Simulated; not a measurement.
A run. Input:

Input:
```yaml
crystal:
  lattice:
    - [0.0, 2.8923981338, 2.8923981338]
    - [2.8923981338, 0.0, 2.8923981338]
    - [2.8923981338, 2.8923981338, 0.0]
  atoms:
    - { symbol: Ag, position: [0.5, 0.5, 0.5] }
    - { symbol: Br, position: [0.0, 0.0, 0.0] }
kpoints:
  mp_grid: { grid: [6, 6, 6] }
hamiltonian:
  xc: hse06
  pseudopotentials: { kind: paw }
scf:
  n_extra_bands: 6
  occupations: { method: fixed }
output:
  eigenvalues: true
  eigenstates:
    e_range: [-9.0, 9.9]
    kpoints:
      - [0.0, 0.0, 0.5]  # VBM
      - [0.0, 0.0, 0.0]  # CBM
      - [0.0, 0.0, 0.0]  # GAMMA
      - [0.5, 0.0, 0.5]  # X
      - [0.5, 0.5, 0.5]  # L
      - [0.5, 0.25, 0.75]  # W
      - [0.375, 0.375, 0.75]  # K
      - [0.625, 0.25, 0.625]  # U
```

Output (shortened):

```
Pseudopotential: Ag, paw, valence charge 19
Pseudopotential: Br, paw, valence charge 7
Functional definition: HSE06
davidson cushion auto → on  (no smearing: the cushion is to keep the highest requested band from converging to the state above it …
Crystal: 2 atoms, lattice volume = 48.395 Å³
Basis set: ecut = 420 eV, 941 PW (Γ)
Bands: 19, of which v1, the nominal top of the filled ones, is band 13 counted from 1 (12 counted from 0)
Symmetry: 48 space group operations
Space group: Fm-3m (ITA 225), of the structure as read, at distance tolerance 3.6e-5 Å
k-points: 16 of 216
SCF iter   1: F=—  HF=-10374.357364 eV  |F-HF|=—  |Δ(HF+E_count)|=         —  Δρ=1.80e-3  dr2=1.68e-3  ethr=1.77e-3  ⟨swp⟩=8.6  Hψ=1433  notcnv=0
preconditioner: auto → none
iter 2 solved again at ethr=7.93e-8 eV; its pass at ethr=6.47e-6 eV (dr2=2.06e-5 eV) is discarded
SCF iter   2: F=-10374.357085 eV  HF=-10374.357073 eV  |F-HF|=1.28e-5  |Δ(HF+E_count)|=   2.92e-4  Δρ=2.66e-4  dr2=2.04e-5  ethr=7.93e-8  ⟨swp⟩=3.4  Hψ=1741  notcnv=0  defer=1
SCF 1 stopped early in 2 iterations: F = -10374.357085 eV  dr2 = 2.04e-5
Crystal: 2 atoms, lattice volume = 48.395 Å³
Exchange kernel: α = 0.2500, screened, ω = 0.2079 Å⁻¹, Wigner–Seitz truncation, v(0) = 1046.7185 eV·Å³, q-mesh 6×6×6, nearest image of the exchange supercell L …
Frozen-core exchange: fock
SCF iter   1: F=—  HF=-10379.744022 eV  |F-HF|=—  |Δ(HF+E_count)|=         —  Δρ=9.51e-3  dr2=4.44e-2  ethr=7.83e-7  ⟨swp⟩=6.2  Hψ=1485  notcnv=0
preconditioner: auto → none
SCF iter   2: F=—  HF=-10379.732582 eV  |F-HF|=—  |Δ(HF+E_count)|=   1.14e-2  Δρ=3.84e-3  dr2=5.11e-3  ethr=7.83e-7  ⟨swp⟩=4.1  Hψ=1196  notcnv=0
SCF iter   3: F=—  HF=-10379.739625 eV  |F-HF|=—  |Δ(HF+E_count)|=   7.04e-3  Δρ=2.10e-3  dr2=1.64e-3  ethr=7.83e-7  ⟨swp⟩=4.0  Hψ=1132  notcnv=0
SCF iter   4: F=—  HF=-10379.739269 eV  |F-HF|=—  |Δ(HF+E_count)|=   3.56e-4  Δρ=8.18e-4  dr2=2.02e-4  ethr=7.83e-7  ⟨swp⟩=3.1  Hψ=898  notcnv=0
SCF iter   5: F=—  HF=-10379.739486 eV  |F-HF|=—  |Δ(HF+E_count)|=   2.17e-4  Δρ=3.58e-4  dr2=5.60e-5  ethr=6.84e-7  ⟨swp⟩=2.9  Hψ=704  notcnv=0
SCF iter   6: F=-10379.739471 eV  HF=-10379.739471 eV  |F-HF|=6.44e-8  |Δ(HF+E_count)|=   1.56e-5  Δρ=2.65e-5  dr2=2.38e-6  ethr=2.07e-7  ⟨swp⟩=3.0  Hψ=773  notcnv=0
SCF 2 stopped early in 6 iterations: F = -10379.739471 eV  dr2 = 2.38e-6
hybrid outer 1: dexx = +9.820e-3 eV, tail = 2.03e-5 eV
Crystal: 2 atoms, lattice volume = 48.395 Å³
Exchange kernel: α = 0.2500, screened, ω = 0.2079 Å⁻¹, Wigner–Seitz truncation, v(0) = 1046.7185 eV·Å³, q-mesh 6×6×6, nearest image of the exchange supercell L …
Frozen-core exchange: fock
SCF iter   1: F=—  HF=-10379.739753 eV  |F-HF|=—  |Δ(HF+E_count)|=         —  Δρ=5.01e-5  dr2=3.05e-7  ethr=3.91e-7  ⟨swp⟩=3.0  Hψ=829  notcnv=0
preconditioner: auto → none
SCF iter   2: F=-10379.739753 eV  HF=-10379.739753 eV  |F-HF|=9.39e-9  |Δ(HF+E_count)|=   2.72e-8  Δρ=1.64e-5  dr2=4.73e-8  ethr=1.14e-9  ⟨swp⟩=3.6  Hψ=868  notcnv=0
SCF 3 converged in 2 iterations: F = -10379.739753 eV  dr2 = 4.73e-8
hybrid outer 2: dexx = +2.562e-7 eV, tail = 1.29e-7 eV, Δε = 1.50e-3 eV (about 1.16e-4 eV left of the loop's levels)
NSCF: frozen V_eff on 8 k-points
hybrid SCF converged: 2 outer / 8 inner (+2 warm-up), last move |dexx| = 2.56e-7 eV, tail = 1.29e-7 eV
Stability not checked (fock_operator)
Free energy (F): -10379.739753 eV
Frozen-core exchange: fock
Harris-Foulkes:  -10379.739753 eV  (|F-HF|=9.39e-9)
Internal energy: -10379.739753 eV  (E = F + TS)
E sigma→0 (E₀):  -10379.739753 eV
Fermi energy:    6.912187 eV
--- Per-component energies (eV) ---
  E_band       = -426.404381
  E_kinetic    = 662.490817
  E_local      = -3365.777760  (includes V_loc(G=0)·N_el)
  E_nonlocal   = 155.197019
  E_hartree    = 1475.545145
  E_xc         = -354.162972
  E_vxc        = -266.839802  (∫ρ·V_xc dr)
  E_exx        = -93.536637  (= α·E_x^exact, valence–valence)
  E_paw        = -6158.167302  (= ΣΔE_a)
  E_vpaw       = -375.485979  (= ΣTr[D̂ρ^β])
  E_aug_tail   = 0.000313  (compensation charges beyond the density's cutoff)
  E_ewald      = -2700.386314
  E_core_change = -0.942064  (= ΣΔE_core)
  E_smearing   =  0.000000  (= −TS)
  E_closure    =  0.000000  (closes the sum)
  Σ components = -10379.739753   (vs F -10379.739753, Δ=0.00e0)
  [band-id]    e_kinetic+e_local+e_nonlocal+2·e_hartree+e_vxc+2·e_exx+e_vpaw+e_augmentation_tail = -426.398375   (vs E_band -426.404381, Δ=6.01e-3)
--- Band table (eV; the first three rows and the last of 16) ---
  k-point 0: bands = ["-87.3735", "-49.6101", "-49.6101", "-49.6101", "-9.0191", "3.6300", "3.6300", "3.6660", "3.6660", "3.6660", "5.1671", "5.1671", "5.1671", "8.9425", "18.2329", "18.2329", "18.2329", "19.3816", "20.4208"]
  k-point 1: bands = ["-87.3735", "-49.6104", "-49.6101", "-49.6101", "-8.9090", "3.1780", "3.1780", "3.2945", "3.7319", "3.7319", "4.5260", "5.7383", "5.7383", "10.2059", "16.3665", "17.5434", "17.5434", "19.3828", "19.3828"]
  k-point 2: bands = ["-87.3735", "-49.6112", "-49.6102", "-49.6102", "-8.6740", "2.1652", "2.6224", "2.6224", "3.8748", "3.8748", "4.3828", "6.5537", "6.5537", "11.7354", "15.1060", "15.8465", "15.8465", "19.7222", "20.4893"]
  k-point 15: bands = ["-87.3735", "-49.6109", "-49.6106", "-49.6105", "-8.4944", "2.7048", "2.7901", "3.0966", "4.0436", "4.0486", "4.2306", "4.3667", "5.2147", "11.3690", "15.4812", "16.5947", "16.6496", "20.5100", "22.1875"]
```

Cost: roughly 2.4 core-minutes on shared cores.

The points marked VBM and CBM come from a semilocal run.

The r²SCAN relaxation kept the symmetry of its start; phonons on a q-mesh show no instability. The run is not spin-polarised. Scalar-relativistic: spin–orbit coupling is off unless named, which matters more the heavier the elements.

Potentials: the later of the program's two PAW sets.

The program is a plane-wave DFT code.
